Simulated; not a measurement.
Formation energies at 0 K from r²SCAN (plane waves, PAW), against the elements in the same set-up, with no fitted corrections:

```tsv
phase	ΔH_f (eV/atom)
ScAl, CsCl type	-0.493
Sc2Al, P6_3/mmc (Sc on 2a, Sc on 2d, Al on 2c)	-0.397
ScAl3, Cu3Au type	-0.493
```

Is ScAl2, cubic Laves (MgCu2 type) stable against these phases and the elements? Estimate its formation energy too.

Its ΔH_f is -0.546 eV/atom. The lowest competing mixture is 0.67 ScAl3 + 0.33 ScAl (fractions of atoms) at -0.493 eV/atom, so it lies 53 meV/atom below it and is stable within this set. The full set behind this holds at least three quarters of the ordered compounds of these elements in the selection from the Crystallography Open Database that was checked; others could change the result.

Standing as an ambient phase not checked: ScAl2, cubic Laves (MgCu2 type); ScAl, CsCl type; Sc2Al, P6_3/mmc (Sc on 2a, Sc on 2d, Al on 2c). All cells were relaxed under the symmetry of their starts (and spin orders); stability against distortions was not tested throughout. Rows with no word on spin ran without spin polarisation.

Potentials: the later of the program's two PAW sets.

Formation energies count from the lowest solids of the elements computed at the same level, not from gases.
